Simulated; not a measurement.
An input:

Input:
```yaml
crystal:
  lattice:
    - [-1.734968631, 1.734968631, 1.734968631]
    - [1.734968631, -1.734968631, 1.734968631]
    - [1.734968631, 1.734968631, -1.734968631]
  atoms:
    - { symbol: Li, position: [0.0, 0.0, 0.0] }
kpoints:
  mp_grid: { grid: [17, 17, 17] }
hamiltonian:
  xc: r2scan
  dispersion: d4
  pseudopotentials: { kind: paw }
scf:
  occupations: { method: gaussian, width: 0.1 }
relax:
  f_tol: 0.01
  max_steps: 60
  cell: { stress_tol: 0.008 }
output: { eigenvalues: true }
```

Q: How many symmetry operations and irreducible k-points will the run report?

A: 48 operations, 165 of 4913 k-points.

Q: With a cutoff of 500 eV, how many plane waves at Γ?

A: 555.

It took very roughly 12 core-seconds on shared server cores.

Space group Im-3m (bcc (W type)). Symmetry was held in the r²SCAN+D4 relaxation. The pairwise dispersion correction was not fitted to metals.

Potentials: the later of the program's two PAW sets.

The program is a plane-wave DFT code.
